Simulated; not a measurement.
The relaxed structure here is a generated cell of Ru: the first start was made by a random draw of sites in a space group, and the end was not matched to a known phase here, so it may be hypothetical. Known forms of Ru include space group No. 194.

The end point of a relaxation of Ru. Space group I4/mmm (No. 139), AFLOW prototype A_tI2_139_a (A_a). Method: r2SCAN (plane waves to 500 eV, PAW, scalar-relativistic).

```xyz
1
Lattice="-1.5998 1.5998 1.3643 1.5998 -1.5998 1.3643 1.5998 1.5998 -1.3643" Properties=species:S:1:pos:R:3 pbc="T T T"
Ru     0.0000     0.0000     1.3643
```

| Quantity | Result |
|---|---|
| Volume per atom | 13.97 Å³ |
| Density | 12.02 g/cm³ |
| Band gap | no gap (metallic) |
| Density of states at the Fermi level | about 2.5 states/eV/atom (0.05 eV Fermi–Dirac broadening, 22×22×22 k-mesh) |
| Shortest distances | Ru–Ru 2.64 Å |
| k-mesh | 22×22×22 |

The final calculation was run without spin polarisation, so it does not show whether this cell would be magnetic; the density of states and the energy difference below are for non-magnetic states.

The run could not lower the symmetry of its start; a shaken copy of this end point relaxes with r2SCAN to P6₃/mmc (No. 194), 0.58 eV/atom lower.
